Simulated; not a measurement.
TaAs₂ (C2/m) was relaxed and computed twice (plane waves, PAW), once with HSE06 and once with LDA.

```json
[
 {"": "cell", "run 1": "a = 9.3379 Å, b = 3.3944 Å, c = 7.7691 Å, α = γ = 90.00°, β = 119.76°", "run 2": "a = 9.268 Å, b = 3.349 Å, c = 7.693 Å, α = γ = 90.00°, β = 119.65°"}
]
```

Task: Which run used which functional?

Result: Run 1 is HSE06, run 2 is LDA.

Standing as an ambient phase not checked: TaAs2, C2/m (Ta on 4i, As on 4i, As on 4i). All cells were relaxed under the symmetry of their starts (and spin orders); stability against distortions was not tested throughout. Rows with no word on spin ran without spin polarisation. Scalar-relativistic: spin–orbit coupling is off unless named, which matters more the heavier the elements.

Potentials: the later of the program's two PAW sets.

The program is a plane-wave DFT code.
